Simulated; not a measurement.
Relaxed KNbO$_{3}$ (cubic perovskite):

```
CELL_PARAMETERS angstrom
      8.05279     0.00000     0.00000
      4.02640     4.02640     0.00000
      0.00000     0.00000     4.02640
ATOMIC_POSITIONS crystal
  K  0.00000 0.00000 0.00000
  K  0.50000 0.00000 0.00000
  Nb 0.00000 0.50000 0.50000
  Nb 0.50000 0.50000 0.50000
  O  0.75000 0.50000 0.50000
  O  0.25000 0.50000 0.50000
  O  0.00000 0.50000 0.00000
  O  0.50000 0.50000 0.00000
  O  0.25000 0.00000 0.50000
  O  0.75000 0.00000 0.50000
```

A phonon eigenvector at M = (0.5, 0.5, 0.0) is frozen into this cell: atom i moves by Q times the vector below, so Q is the largest atomic displacement, in Å. The cell is held. It is one choice among 2 degenerate patterns. (q is in reciprocal vectors of the primitive cell; the cell shown is doubled to hold the pattern.)

```
atom       x       y      z
----  ------  ------  -----
K1     0.000  -1.000  0.000
K2     0.000   1.000  0.000
Nb3   -0.224   0.000  0.000
Nb4    0.224   0.000  0.000
O7    -0.250   0.000  0.000
O8     0.250   0.000  0.000
```

Atoms not listed stay in place.

Calculation: PBE (plane waves to 420 eV, PAW, scalar-relativistic). k mesh 8×8×8 (Γ-centred), Fermi-Dirac smearing 0.05 eV. Compression counts positive. KNbO3 is run without spin polarisation. KNbO3 was relaxed with its symmetry unable to fall. This is a high-temperature form of KNbO3.

```csv
Q (Å),−dE/dQ from forces (eV/Å),P (GPa)
-0.280,2.247,?
-0.233,1.838,?
-0.187,1.448,0.51
-0.140,1.073,?
-0.093,0.709,0.13
-0.047,0.353,0.03
0.000,0.000,0.00
0.047,-0.353,0.03
0.093,-0.709,0.13
0.140,-1.073,?
0.187,-1.448,0.51
0.233,-1.838,?
0.280,-2.247,?
```

Some entries are withheld; supply them.


- -0.280, P (GPa): 1.15
- -0.233, P (GPa): 0.79
- -0.140, P (GPa): 0.29
- 0.140, P (GPa): 0.29
- 0.233, P (GPa): 0.79
- 0.280, P (GPa): 1.15

(For displaced atoms, the force is minus the slope of the energy, and its curvature is a force constant, which sets phonon frequencies.)
